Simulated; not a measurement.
Relaxed LaN (rock salt):

```yaml
crystal:
  lattice:
    - [0.00000, 2.62571, 2.62571]
    - [2.62571, 0.00000, 2.62571]
    - [2.62571, 2.62571, 0.00000]
  atoms:
    - { symbol: La, position: [0.50000, 0.50000, 0.50000] }
    - { symbol: N, position: [0.00000, 0.00000, 0.00000] }
```

The atoms are displaced by Q × the pattern below (from a DFPT mode at Γ, largest move 1; Q in Å), at fixed cell. It is one choice among 3 degenerate patterns.

| atom | x | y | z |
|---|---|---|---|
| La1 | 0.000 | 0.000 | -0.101 |
| N2 | 0.000 | 0.000 | 1.000 |

The numbers are results of PBEsol (plane waves to 420 eV, PAW, scalar-relativistic), not measurements. k mesh 15×15×15 (Γ-centred), Fermi-Dirac smearing 0.05 eV. E stands for the smeared free energy. With partly filled bands, energies and forces of such displacements shift with the k mesh and the smearing. At this level the bands of LaN touch or barely overlap. LaN is run without spin polarisation. LaN was relaxed with its symmetry unable to fall. The relaxation of LaN began in P3_121 and ended in this group. ΔE is measured from the undisplaced structure. The last digit holds for this mesh only.

```csv
Q (Å),ΔE (meV/cell)
-0.2750,24.68
-0.2292,2.60
-0.1833,-8.20
-0.1375,-10.45
-0.0917,-7.20
-0.0458,withheld
0.0000,0.00
0.0458,withheld
0.0917,-7.20
0.1375,-10.45
0.1833,-8.20
0.2292,2.60
0.2750,24.68
```

### Question
Fit an even polynomial form (powers 2, 4, 6) to the given rows and predict ΔE at Q = 0.0458.

### Answer
Least squares on the 11 given rows: ΔE = (-1009)·Q² + (26190)·Q⁴ + (-112900)·Q⁶, in meV/cell with Q in Å; root-mean-square residual 0.307 meV/cell. At 0.0458 the fit gives -2.00 meV/cell; the calculation gives -2.23 meV/cell, so the interpolation is off by 0.23 (+10.3 %). The quadratic term alone would give -2.12 meV/cell: it is negative, as the undisplaced cell is unstable along this move.

(A displaced cell: forces are minus the slopes of the energy, force constants its curvatures, and phonons follow from these.)
